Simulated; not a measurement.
The relaxed structure here is a generated cell of Ba: the first start was made by a random draw of sites in a space group, and the end was not matched to a known phase here, so it may be hypothetical. Known forms of Ba include space group No. 229.

A relaxed structure of Ba. Method: PBEsol (plane waves to 420 eV, PAW, scalar-relativistic).

```
CELL_PARAMETERS angstrom
      4.83592    -4.87462     0.00000
      4.83592     4.87462     0.00000
      0.00000     0.00000     4.39168
ATOMIC_POSITIONS crystal
  Ba 0.00000 0.50000 0.00000
  Ba 0.50000 0.00000 0.00000
  Ba 0.00000 0.00000 0.50000
```

Problem. Determine the symmetry and give the standard cell with its independent sites.

Solution. Space group Cmmm (No. 65); a = 9.6718 Å, b = 9.7492 Å, c = 4.3917 Å, α = β = γ = 90.00°

```csv
atom,site,symmetry,x,y,z
Ba,4e,..2/m,0.2500,0.2500,0.0000
Ba,2d,mmm,0.5000,0.5000,0.5000
```

Problem. Give the shortest distances between elements (the closest pairs, up to four, under 3.6 Å).

Solution. There are none under 3.6 Å: the closest Ba–Ba pairs are 4.08 Å apart.

The volume per atom is 69.02 Å³. The density comes out as 3.30 g/cm³. The band gap comes out as no gap (metallic) and the density of states at the Fermi level is about 2.3 states/eV/atom (0.05 eV Fermi–Dirac broadening, 7×7×11 k-mesh).

No spin polarisation in the result.

The run could not lose the symmetry of its start, so the end can be a saddle point.

All atoms sit on sites fixed by symmetry, so only the cell could relax.
